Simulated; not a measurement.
**119Sn Mössbauer parameters in CdS with Sn replacing Cd**

Cell: a supercell of CdS (wurtzite type, P6_3mc) built from a COD entry, with all atoms left at the host's positions.

```xyz
48
Lattice="8.3000 0.0000 0.0000 -6.2250 10.7820 0.0000 0.0000 0.0000 13.4740" Properties=species:S:1:pos:R:3 pbc="T T T"
Sn    0.0000    2.3960    0.0000
Cd    0.0000    2.3960    6.7370
Cd   -2.0750    5.9900    0.0000
Cd   -2.0750    5.9900    6.7370
Cd   -4.1500    9.5840    0.0000
Cd   -4.1500    9.5840    6.7370
Cd    4.1500    2.3960    0.0000
Cd    4.1500    2.3960    6.7370
Cd    2.0750    5.9900    0.0000
Cd    2.0750    5.9900    6.7370
Cd    0.0000    9.5840    0.0000
Cd    0.0000    9.5840    6.7370
Cd    2.0750    1.1980    3.3685
Cd    2.0750    1.1980   10.1055
Cd    0.0000    4.7920    3.3685
Cd    0.0000    4.7920   10.1055
Cd   -2.0750    8.3860    3.3685
Cd   -2.0750    8.3860   10.1055
Cd    6.2250    1.1980    3.3685
Cd    6.2250    1.1980   10.1055
Cd    4.1500    4.7920    3.3685
Cd    4.1500    4.7920   10.1055
Cd    2.0750    8.3860    3.3685
Cd    2.0750    8.3860   10.1055
S     0.0000    2.3960    2.5264
S     0.0000    2.3960    9.2634
S    -2.0750    5.9900    2.5264
S    -2.0750    5.9900    9.2634
S    -4.1500    9.5840    2.5264
S    -4.1500    9.5840    9.2634
S     4.1500    2.3960    2.5264
S     4.1500    2.3960    9.2634
S     2.0750    5.9900    2.5264
S     2.0750    5.9900    9.2634
S     0.0000    9.5840    2.5264
S     0.0000    9.5840    9.2634
S     2.0750    1.1980    5.8949
S     2.0750    1.1980   12.6319
S     0.0000    4.7920    5.8949
S     0.0000    4.7920   12.6319
S    -2.0750    8.3860    5.8949
S    -2.0750    8.3860   12.6319
S     6.2250    1.1980    5.8949
S     6.2250    1.1980   12.6319
S     4.1500    4.7920    5.8949
S     4.1500    4.7920   12.6319
S     2.0750    8.3860    5.8949
S     2.0750    8.3860   12.6319
```

Sites (sets of like atoms) are named by element and the number of their first atom in this list.

Method: Kohn–Sham DFT, PBE, plane waves and PAW, scalar-relativistic, 420 eV cutoff, Γ-centred 3×2×2 k-points, Fermi–Dirac smearing 0.01 eV.

Isomer shifts (against SnO₂) follow from the electron density at the nucleus, δ = α(ρ − ρ₀), with α = 0.099 mm s⁻¹ a₀³ and ρ₀ = 183191.44 a₀⁻³ from a line fitted to 8 measured compounds at this level of theory (rms miss 0.12 mm/s). ΔE_Q = ½eQV_zz(1 + η²/3)^½ with Q = -0.132 b for the 23.9 keV state.

**Question.** What would the 119Sn spectrum's parameters be?

**Answer.** 

```
site  atoms         first shell  ρ − ρ₀ (a₀⁻³)  δ (mm/s)  ΔE_Q (mm/s)     η
  Sn      1  4 S at 2.53–2.54 Å           36.3      3.58         0.02  0.61
```

The shift of Sn is typical of Sn(II).

The run isn't spin-polarised, and a state with spin may lie lower. The defect repeats with the cell of 48 atoms, so it feels its images: sites between two images don't show the values beside a lone defect, and zeros or small values of η there can come from the images' arrangement. The defect cell has no gap above 0.1 eV on its mesh, so the values can hang on the smearing and the k-mesh. Without spin–orbit coupling (the program notes it for Sn) the gradients can shift by some per cent, and by up to a factor of two, as the program warns. The neighbours have not yet relaxed around the defect (largest force 1.3 eV/Å), so a real crystal will differ. Shifts outside the range of the fitted compounds (-0.5 to 3.2 mm/s for Sn) are extrapolations.

Timing: a run of the calculation behind this (48 atoms in its input) took 2.9 min of wall time on 4 threads of Arm Neoverse V2, with a peak memory of 7.6 GiB. The command was `dft run input.yaml --threads 4 --pin off --max-ram 10240MiB --backend cpu --events-out ev --progress --plain --runs-dir out`. The machine was shared with other jobs. The program was a development build.
